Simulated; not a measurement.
Co:
```
Co
1.0
    2.35142     0.00000     0.00000
   -1.17571     2.03639     0.00000
    0.00000     0.00000    26.00000
Co
1
Cartesian
  0.00000   0.00000  13.00000
```
The run is spin-polarised; directions of the spins, atom by atom: ↑.
The layer is periodic in x and y and isolated along z.

Relaxed with PBE.

Tabulate the total density of states from PBE (plane waves, PAW).

States/eV per cell of 1 atom, means over 0.25 eV bins, energy of the bin centre from the Fermi level.

```csv
E (eV),total
-6.60,0.00
-6.35,0.08
-6.10,0.16
-5.85,0.18
-5.60,0.19
-5.35,0.20
-5.10,0.21
-4.85,0.23
-4.60,0.84
-4.35,0.96
-4.10,0.63
-3.85,0.55
-3.60,1.32
-3.35,2.49
-3.10,1.73
-2.85,1.80
-2.60,1.83
-2.35,1.80
-2.10,1.98
-1.85,3.91
-1.60,4.39
-1.35,3.11
-1.10,1.72
-0.85,1.46
-0.60,1.45
-0.35,1.44
-0.10,1.46
0.15,1.97
0.40,2.63
0.65,1.49
0.90,1.12
1.15,0.51
1.40,0.53
1.65,0.53
1.90,0.44
2.15,0.45
2.40,0.49
2.65,0.48
2.90,0.44
3.15,0.42
3.40,0.40
3.65,0.38
3.90,0.37
4.15,0.36
4.40,0.35
4.65,0.39
```

Space group P6/mmm (flat triangular-type). The layer was typed in or built on a layer type; whether it exists free-standing was not checked. It is flat by the symmetry kept. Symmetry was held in the PBE relaxation; whether a distortion lowers the energy is not shown. The final state is ferromagnetic, chosen from 2 collinear starts compared on coarse meshes (ties went to the first, and starts can fall back to one state), not a proven ground state.

Potentials: the later of the program's two PAW sets.
